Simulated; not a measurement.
Unnamed-code input:

Unnamed-code input:
```yaml
crystal:
  lattice:
    - [-2.6525296476, 2.6525296476, 5.1914105973]
    - [2.6525296476, -2.6525296476, 5.1914105973]
    - [2.6525296476, 2.6525296476, -5.1914105973]
  atoms:
    - { symbol: Zn, position: [0.75, 0.25, 0.5] }
    - { symbol: Zn, position: [0.0, 0.0, 0.0] }
    - { symbol: Si, position: [0.25, 0.75, 0.5] }
    - { symbol: Si, position: [0.5, 0.5, 0.0] }
    - { symbol: P, position: [0.1378061517, 0.125, 0.5128061517] }
    - { symbol: P, position: [0.6121938483, 0.625, 0.4871938483] }
    - { symbol: P, position: [0.375, 0.8621938483, 0.9871938483] }
    - { symbol: P, position: [0.875, 0.3878061517, 0.0128061517] }
kpoints:
  mp_grid: { grid: [7, 7, 7] }
basis: { xc_grid: 2 }
hamiltonian:
  xc: lda
  pseudopotentials: { kind: paw }
scf:
  occupations: { method: gaussian, width: 0.01 }
relax:
  f_tol: 0.002
  max_steps: 60
  cell: { stress_tol: 0.015 }
output: { eigenvalues: true }
```

Output (shortened):

```
Relaxation: its limit of steps is 60 (relax.max_steps)
Pseudopotentials: kind: paw
Pseudopotential: Zn, paw, valence charge 12
Pseudopotential: Si, paw, valence charge 4
Pseudopotential: P, paw, valence charge 5
Functional definition: SPW92
Crystal: 8 atoms, lattice volume = 146.105 Å³
Basis set: ecut = 420 eV, 2897 PW (Γ), exchange–correlation on 90×90×90 points (8 copies of the dense FFT grid, shifted against one another)
Bands: 34, of which v1, the nominal top of the filled ones, is band 26 counted from 1 (25 counted from 0)
Symmetry: 8 space group operations
Space group: I-42d (ITA 122), of the structure as read, at distance tolerance 5.3e-5 Å
k-points: 40 of 343 (time reversal used)
PAW frozen core: Zn, regenerated for the run's functional, and the local potential with it
PAW frozen core: Si, regenerated for the run's functional, and the local potential with it
PAW frozen core: P, regenerated for the run's functional, and the local potential with it
Initial wavefunctions: pseudopotential atomic-orbital guess
Eigensolver: davidson
Functional: x = slater, c = lda
all-band conjugate gradients solve this SCF's bands
SCF 1 converged in 7 iterations: F = -10616.279934 eV  dr2 = 1.98e-8
relax step   1: F+E_penalty+E_count = -10616.27993372 eV  Δ(F+E_penalty+E_count) = +0.000e0 eV  max|allowed force component| = 3.781e-3 eV/Å  Δτ_max = 0.0000 Å  P = +0.015 GPa  Ω = 146.105 Å³  (7 SCF iters, dr2 threshold 1.00e-7 eV, accepted)
density extrapolation: transplant  |δρ|_rms = 3.684e-2 e/Å³  SAD shift = 2.390e-4 e/Å³
Crystal: 8 atoms, lattice volume = 146.120 Å³
Initial density: handed on by an earlier stage of this run
Initial wavefunctions: those handed on with the density
SCF 2 converged in 5 iterations: F = -10616.279933 eV  dr2 = 1.04e-10
relax step   2: F+E_penalty+E_count = -10616.27993296 eV  Δ(F+E_penalty+E_count) = +7.586e-7 eV  max|allowed force component| = 2.147e-3 eV/Å  Δτ_max = 0.0002 Å  P = +0.006 GPa  Ω = 146.120 Å³  energy of the carried Pulay correction = -5.835e-6 eV  (5 SCF …
density extrapolation: transplant  |δρ|_rms = 3.684e-2 e/Å³  SAD shift = 9.748e-5 e/Å³
Crystal: 8 atoms, lattice volume = 146.134 Å³
SCF 3 converged in 5 iterations: F = -10616.279928 eV  dr2 = 8.13e-11
relax step   3: F+E_penalty+E_count = -10616.27992839 eV  Δ(F+E_penalty+E_count) = +4.571e-6 eV  max|allowed force component| = 3.627e-5 eV/Å  Δτ_max = 0.0002 Å  P = -0.002 GPa  Ω = 146.134 Å³  energy of the carried Pulay correction = -1.137e-5 eV  (5 SCF …
Crystal: 8 atoms, lattice volume = 146.134 Å³
Initial wavefunctions: pseudopotential atomic-orbital guess (no wavefunctions were taken with the density)
SCF 4 converged in 5 iterations: F = -10616.279945 eV  dr2 = 4.18e-12
relax step   4: F+E_penalty+E_count = -10616.27994484 eV  Δ(F+E_penalty+E_count) = -1.645e-5 eV  max|allowed force component| = 3.653e-5 eV/Å  Δτ_max = 0.0000 Å  P = -0.002 GPa  Ω = 146.134 Å³  stress off target by 2.74e-3 GPa  SCF on the basis re-selected at …
SCF converged after 5 iterations
Stability not checked: this state was not tested for a lower state beside it, because too few of the mixer's solves of this state at the end of the SCF gave a …
Free energy (F): -10616.279945 eV
Harris-Foulkes:  -10616.279945 eV  (|F-HF|=9.09e-12)
Internal energy: -10616.279945 eV  (E = F + TS)
E sigma→0 (E₀):  -10616.279945 eV
Fermi energy:    7.641086 eV
--- Per-component energies (eV) ---
  E_band       = 55.058473
  E_kinetic    = 633.808778
  E_local      = -4473.710371  (includes V_loc(G=0)·N_el)
  E_nonlocal   = 1420.754320
  E_hartree    = 1874.002745
  E_xc         = -630.697472
  E_vxc        = -451.511646  (∫ρ·V_xc dr)
  E_paw        = -6637.607229  (= ΣΔE_a)
  E_vpaw       = -822.287368  (= ΣTr[D̂ρ^β])
  E_aug_tail   = -0.000687  (compensation charges beyond the density's cutoff)
  E_ewald      = -2806.582378
  E_core_change = 3.752350  (= ΣΔE_core)
  E_smearing   =  0.000000  (= −TS)
  E_closure    =  0.000000  (closes the sum)
  Σ components = -10616.279945   (vs F -10616.279945, Δ=0.00e0)
--- Forces (eV/Å), atoms counted from 1 ---
  atom   1  Zn     0.00000000     0.00000000     0.00000000
  atom   2  Zn     0.00000000     0.00000000     0.00000000
  atom   3  Si     0.00000000     0.00000000     0.00000000
  atom   4  Si     0.00000000     0.00000000     0.00000000
  atom   5  P      0.00000000    -0.00003653     0.00000000
  atom   6  P      0.00000000     0.00003653     0.00000000
  atom   7  P      0.00003653     0.00000000     0.00000000
  atom   8  P     -0.00003653     0.00000000     0.00000000
  max |Σ_I F_I| component: 4.99e-17 eV/Å
--- Stress (GPa, compression-positive) ---
       -0.001329       0.000000       0.000000
        0.000000      -0.001329       0.000000
        0.000000       0.000000      -0.002743
  P = ⅓ Tr σ = -0.0018 GPa (-0.018 kbar)
  The stress holds the Pulay correction. Without it, at fixed plane waves, as pw.x and ABINIT print it: P = -0.0641 GPa
  The stress includes an estimate of the error left by incomplete SCF convergence (largest component  0.0000 GPa; it does not cover the PAW one-centre terms).
--- Band table (eV; the first three rows and the last of 40) ---
  k-point 0: bands = ["-6.1943", "-3.1581", "-3.1478", "-3.1478", "-1.6216", "-0.0224", "0.0366", "0.0366", "0.0528", "0.1765", "0.2113", "0.2351", "0.3459", "0.3803", "0.3803", "0.6012", "2.0020", "2.6026", "2.6026", "2.9020", "3.3608", "4.5630", "4.5630", …
  k-point 1: bands = ["-6.0420", "-3.4426", "-3.3178", "-3.1668", "-1.3800", "-0.1082", "-0.0084", "0.0329", "0.0794", "0.1500", "0.1551", "0.2463", "0.2904", "0.3772", "0.4237", "0.7101", "1.9046", "2.6624", "2.7210", "3.3612", "3.4036", "4.4594", "4.8413", …
  k-point 2: bands = ["-5.6142", "-3.9583", "-3.6194", "-3.2837", "-0.9335", "-0.2567", "0.0008", "0.0275", "0.1036", "0.1067", "0.1320", "0.2239", "0.2695", "0.3286", "0.4440", "0.5210", "1.5542", "2.4045", "3.6455", "3.7074", "4.2336", "4.3714", "5.1407", …
  k-point 39: bands = ["-5.1376", "-5.1015", "-3.4133", "-3.1865", "-0.5218", "-0.4931", "0.0028", "0.0266", "0.0831", "0.1036", "0.1759", "0.2244", "0.2542", "0.2887", "0.5566", "0.9247", "2.8961", "2.8983", "3.3238", "3.5039", "4.3939", "4.7442", "4.9284", …
  band table: 34 of 34 bands, residual norms ≤ 1.0e-3 eV
--- Relaxed structure (3 steps of the walk, 3 accepted, 1 SCFs on fresh bases) ---
  F+E_penalty+E_count = -10616.27994484 eV   max|allowed force component| = 3.653e-5 eV/Å   (the final SCF, on the basis selected at the relaxed cell)
to start a new deck from the relaxed geometry:
  cell:  # Å, volume = 146.1345 Å³
    - [-2.652976627765409, 2.652976627765409, 5.190698679677744]
    - [2.652976627765409, -2.652976627765409, 5.190698679677744]
    - [2.652976627765409, 2.652976627765409, -5.190698679677744]
  atoms:
    - { symbol: Zn, position: [0.7500000000000002, 0.25, 0.5000000000000001] }
    - { symbol: Zn, position: [0.0, 0.0, 0.0] }
    - { symbol: Si, position: [0.25, 0.7500000000000002, 0.5000000000000001] }
    - { symbol: Si, position: [0.5000000000000001, 0.5000000000000001, 0.0] }
    - { symbol: P, position: [0.13787257565464558, 0.12500000000000003, 0.5128725756546457] }
    - { symbol: P, position: [0.6121274243453544, 0.625, 0.4871274243453544] }
    - { symbol: P, position: [0.37500000000000006, 0.8621274243453545, 0.9871274243453544] }
    - { symbol: P, position: [0.8750000000000001, 0.3878725756546458, 0.012872575654645668] }
```

Cost: very roughly 30 core-seconds on shared cores.

The cell was relaxed with LDA under the symmetry of its start.

Potentials: the later of the program's two PAW sets.

The unnamed code is a plane-wave DFT program.
